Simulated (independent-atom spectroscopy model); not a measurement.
Ion backscattering of Y₁₀Cd₃Ni

Material: Y₁₀Cd₃Ni, density 5.425 g/cm³ (from a DFT-relaxed cell). Simulated ion backscattering from a thin film (Rutherford cross sections with L'Ecuyer screening, mean atomic weights, no energy loss or resonances); ideal resolution, and atoms about as light as the ion give no peak.

Conditions: 2.3 MeV ⁴He ions, scattering angle 150°.

```
energy (keV)  assignment  relative intensity  kinematic factor  cross section (b/sr)
        1782          Ni                 5.1            0.7750                 0.872
        1944           Y               100.0            0.8452                  1.70
        2014          Cd                45.4            0.8755                  2.57
```

**Question.** How do the shares of the listed intensity compare with the atomic fractions?

**Answer.** Y: 66.4 % of the intensity, 71.4 % of the atoms; Cd: 30.2 % of the intensity, 21.4 % of the atoms; Ni: 3.4 % of the intensity, 7.1 % of the atoms. The Rutherford cross section grows roughly as Z².
